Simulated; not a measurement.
A starting guess for ScF$_{3}$:

```xyz
4
Lattice="4.0125 0.0000 0.0000 0.0000 4.0125 0.0000 0.0000 0.0000 4.0125" Properties=species:S:1:pos:R:3 pbc="T T T"
Sc     0.0000     0.0000     0.0000
F      2.0062     0.0000     0.0000
F      0.0000     2.0062     0.0000
F      0.0000     0.0000     2.0062
```

**Question.** What pressure does PBEsol (plane waves, PAW) find here?

**Answer.** 0.6 GPa.

**Question.** Cell and atoms are relaxed under the start's symmetry. What changes?

**Answer.** The volume grows by 0.5 % and the energy changes by 0 meV/atom; space group Pm-3m. Structure at the end of this first relaxation, on a coarse k-mesh:
```xyz
4
Lattice="4.0198 0.0000 0.0000 0.0000 4.0198 0.0000 0.0000 0.0000 4.0198" Properties=species:S:1:pos:R:3 pbc="T T T"
Sc     0.0000     0.0000     0.0000
F      2.0099     0.0000     0.0000
F      0.0000     2.0099     0.0000
F      0.0000     0.0000     2.0099
```

The workflow started from an entry of the Crystallography Open Database (COD, 300 K), which files this formula under 4 space groups. Its standing as an ambient phase is unchecked. The cell was relaxed with PBEsol under the symmetry of its start; its stability against distortions is not shown here. No spin polarisation was allowed.

Potentials: the later of the program's two PAW sets.
